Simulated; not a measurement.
InMo$_{2}$N:
Space group P6₃/mmc (No. 194); a = 3.177 Å, b = 3.177 Å, c = 13.266 Å, α = 90.00°, β = 90.00°, γ = 120.00°

```csv
atom,site,symmetry,x,y,z
In,2d,-6m2,0.6667,0.3333,0.2500
Mo,4f,3m.,0.3333,0.6667,0.0757
N,2a,-3m.,0.0000,0.0000,0.0000
```

Relaxed with PBEsol.

Task: Which orbitals make up the states near the Fermi level at the PBEsol level (PAW)?

Result: Within 0.5 eV of the Fermi level: Mo 4d 83 %, In 5p 7 %, N 2p 6 %. Projections are on Löwdin-orthogonalised atomic valence shells; empty p or d shells of many metals are not among them.

Task: Tabulate the density of states.

Result: States/eV per cell of 8 atoms, in 0.25 eV bins, energy from the Fermi level.

```tsv
E (eV)	total	Mo 4d	N 2p	In 5p
-7.85	5.17	1.63	2.34	0.25
-7.60	4.91	1.54	2.34	0.22
-7.35	6.18	2.14	3.14	0.19
-7.10	9.36	3.34	4.97	0.21
-6.85	8.06	2.89	4.36	0.20
-6.60	2.86	0.79	1.36	0.24
-6.35	3.47	0.90	1.79	0.28
-6.10	7.89	2.06	4.84	0.32
-5.85	2.02	0.44	0.85	0.28
-5.60	1.07	0.21	0.13	0.28
-5.35	1.07	0.23	0.10	0.27
-5.10	1.18	0.29	0.08	0.26
-4.85	1.57	0.46	0.07	0.24
-4.60	1.13	0.36	0.05	0.15
-4.35	0.83	0.32	0.03	0.08
-4.10	3.29	2.94	0.02	0.03
-3.85	5.02	4.70	0.04	0.06
-3.60	4.66	4.00	0.07	0.38
-3.35	4.59	2.88	0.13	1.20
-3.10	4.12	2.47	0.11	1.15
-2.85	5.82	3.67	0.18	1.48
-2.60	7.78	4.57	0.27	2.24
-2.35	6.39	4.28	0.16	1.48
-2.10	4.73	3.68	0.10	0.70
-1.85	1.64	1.24	0.04	0.26
-1.60	0.91	0.73	0.03	0.10
-1.35	3.83	3.08	0.14	0.39
-1.10	5.28	4.19	0.27	0.55
-0.85	5.34	4.17	0.27	0.61
-0.60	4.46	3.64	0.25	0.35
-0.35	5.02	4.08	0.30	0.41
-0.10	8.14	6.90	0.49	0.45
0.15	5.76	4.75	0.35	0.40
0.40	5.19	4.32	0.27	0.38
0.65	3.94	3.49	0.12	0.20
0.90	2.65	2.28	0.08	0.16
1.15	4.33	3.54	0.20	0.30
1.40	7.88	6.70	0.51	0.30
1.65	5.20	4.27	0.34	0.34
1.90	6.80	4.95	0.53	0.83
2.15	6.67	4.52	0.52	1.00
2.40	4.68	2.97	0.54	0.65
2.65	5.51	3.12	0.63	0.57
2.90	6.76	3.79	0.90	0.57
3.15	7.70	4.23	0.96	0.65
3.40	7.36	3.92	1.13	0.64
3.65	6.38	3.30	1.19	0.55
3.90	5.16	2.52	1.03	0.61
4.15	5.10	2.31	1.21	0.60
4.40	3.96	1.64	0.78	0.60
4.65	4.59	1.50	0.69	0.77
```

Space group P6_3/mmc. The start of the workflow was typed in or built on a structure type; neither database checked (COD, Materials Project) lists it. Its standing as an ambient phase is unchecked. The cell was relaxed with PBEsol under the symmetry of its start. At this level the phase is mechanically unstable. The workflow began spin-polarised and lost its moments. Spin–orbit coupling is left out wherever it is not named.

Potentials: the earlier of the program's two PAW sets. The files were generated under PBE; for other functionals the program regenerates the frozen cores, and for LDA and PBEsol the local potential too.
